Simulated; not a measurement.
Q: BaMoO₃ (cubic perovskite, Pm-3m) is relaxed with DFT-r²SCAN with PAW potentials. What lattice parameters of the conventional cell result?

A: a = 4.039 Å.

Q: Is it a metal or does it have a gap at this level?

A: No gap at this level.

The first step of the workflow began from a Materials Project structure, measured or hypothetical; the Crystallography Open Database copy checked does not list it. Its standing as an ambient phase is unchecked. The cell was relaxed with r²SCAN under the symmetry of its start; its stability against distortions is not shown here. The run is not spin-polarised. No Hubbard U is applied. Spin–orbit coupling is left out wherever it is not named.

Potentials: the later of the program's two PAW sets.
